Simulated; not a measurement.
Li2Te (anti-fluorite, Fm-3m) at seven volumes, plane-wave PAW PBEsol, scaled uniformly. One row is withheld.

| V (Å³/atom) | P (GPa) | gap on the k-mesh (eV) |
|---|---|---|
| 20.295 | 3.09 | 2.21 |
| 20.964 | 1.90 | 2.26 |
| 21.633 | 0.88 | 2.31 |
| 22.302 | 0.00 | 2.35 |
| 22.971 | -0.76 | 2.38 |
| 23.640 | ? | ? |
| 24.310 | -1.98 | 2.45 |

Q: Fit the shown pressures and predict the withheld one.

A: P = (3/2)B₀(x^(7/2) − x^(5/2))[1 + (3/4)(B′ − 4)(x − 1)] with x = (V₀/V)^(2/3). Least squares on the six rows gives V₀ = 22.301 Å³/atom, B₀ = 27.2 GPa, B′ = 3.94. At V = 23.640, x = 0.9619 and P = -1.41 GPa. The run itself gave -1.41 GPa.

Q: Do the same for the gap.

A: A parabola in y = ln(V/V₀) gives E_g = 2.35 + (1.3)y + (-2)y² eV; at y = 0.0583 that is 2.42 eV. The run gave 2.42 eV.

The cell was relaxed with PBEsol under the symmetry of its start; of distortions, only those at the zone centre were tested. Scalar-relativistic: spin–orbit coupling is off unless named, which matters more the heavier the elements.

Potentials: the later of the program's two PAW sets.
